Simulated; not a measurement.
LuScGe: what a change of scf.occupations, scf.max_iter does

Level of theory: PBE, collinear spin, scalar-relativistic; plane waves to 420 eV (PAW set soft_2), k-mesh 10×10×10. These are the settings of the reference run.

Cell:

```
Lu Ge Sc
1.0
    -2.10018    2.10018    7.60900
     2.10018   -2.10018    7.60900
     2.10018    2.10018   -7.60900
Lu Ge Sc
2 2 2
Direct
  0.67638 0.67638 0.00000
  0.32362 0.32362 0.00000
  0.13210 0.13210 0.00000
  0.86790 0.86790 0.00000
  0.50000 0.00000 0.50000
  0.00000 0.50000 0.50000
```

The reference run of this cell is solved again as a single point with these keys changed:

| key | reference run | changed run |
| --- | --- | --- |
| scf.occupations | {method: gaussian, width: 0.05} | not typed |
| scf.max_iter | not typed | 100 |

Task: How far do the results move?

Result: It is refused before the calculation starts. Message: Error: YAML parse error: `scf.occupations.method` is required: fixed only where the cell keeps a band gap throughout the run, explicit beside scf.occupations.values (under evaluate: without them), else a smearing such as fermi_dirac (scf.occupations.width is optional; its entry in the input reference gives the default)
